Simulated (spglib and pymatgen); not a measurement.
```
CdF2
1.0
    0.00000     2.70052     2.70052
    2.70052     0.00000     2.70052
    2.70052     2.70052     0.00000
Cd F
1 2
Direct
  0.00000   0.00000   0.00000
  0.25000   0.25000   0.25000
  0.75000   0.75000   0.75000
```

Question: Give the reciprocal lattice vectors (with 2π) and the volume of the Brillouin zone.

Answer: rows in 1/Å:
```
-1.1633   1.1633   1.1633
 1.1633  -1.1633   1.1633
 1.1633   1.1633  -1.1633
```

Zone volume 6.297 Å⁻³.

Question: How many irreducible k-points remain of a Γ-centred 11×11×11 mesh, with time reversal?

Answer: 56 of 1331.

Question: Give a standard band path and its points in this reciprocal basis.

Answer: This is not unique; one that fits is the path of Hinuma et al. (seekpath, lattice type cF2): Γ–X, X–U, K–Γ, Γ–L, L–W, W–X.

| point | k1 | k2 | k3 |
|---|---|---|---|
| Γ | 0.0000 | 0.0000 | 0.0000 |
| X | 0.5000 | 0.0000 | 0.5000 |
| U | 0.6250 | 0.2500 | 0.6250 |
| K | 0.3750 | 0.3750 | 0.7500 |
| L | 0.5000 | 0.5000 | 0.5000 |
| W | 0.5000 | 0.2500 | 0.7500 |

Structure: Materials Project mp-241, relaxed with DFT. (spglib and pymatgen; tolerance 0.01 Å.)
